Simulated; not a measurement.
CaMg2Bi2:
```
CaMg2Bi2
1.0
    4.73541     0.00000     0.00000
   -2.36770     4.10098     0.00000
    0.00000     0.00000     7.59428
Ca Mg Bi
1 2 2
Direct
  0.00000   0.00000   0.00000
  0.66667   0.33333   0.37106
  0.33333   0.66667   0.62894
  0.33333   0.66667   0.23700
  0.66667   0.33333   0.76300
```

Relaxed with PBEsol. Special points in fractions of this cell's reciprocal vectors: Γ (0.000, 0.000, 0.000); M (0.500, 0.000, 0.000); K (0.333, 0.333, 0.000); A (0.000, 0.000, 0.500); L (0.500, 0.000, 0.500); H (0.333, 0.333, 0.500).

Problem. List the band energies nearest the valence-band maximum at these points for the unnamed program at the PBEsol level (PAW).

Solution. In eV from the valence-band maximum; about four levels below and three above (degenerate sets whole), none deeper than 8.9 eV; points with the same levels are listed once.

```
k                         below                above
-  ----------------------------  -------------------
Γ  -1.29 -1.29 -0.12 -0.12 0.00       0.52 0.88 2.13
M       -2.73 -1.97 -1.86 -1.20       0.64 2.13 2.26
K       -3.49 -2.22 -2.22 -2.00       1.45 2.74 2.74
A       -0.99 -0.99 -0.62 -0.62  1.00 1.62 2.15 2.15
L       -1.86 -1.81 -1.26 -1.15       1.12 1.15 1.58
H       -2.92 -2.88 -1.27 -1.27       1.64 1.64 2.74
```

Space group P-3m1. The workflow started from a Materials Project entry (that database holds measured and hypothetical structures alike); the Crystallography Open Database files this formula in space group No. 164, but the cells were not matched. Its standing as an ambient phase is unchecked. Symmetry was held in the PBEsol relaxation; its stability against distortions is not shown here. Scalar-relativistic: spin–orbit coupling is off unless named, which matters more the heavier the elements.

Potentials: the later of the program's two PAW sets.
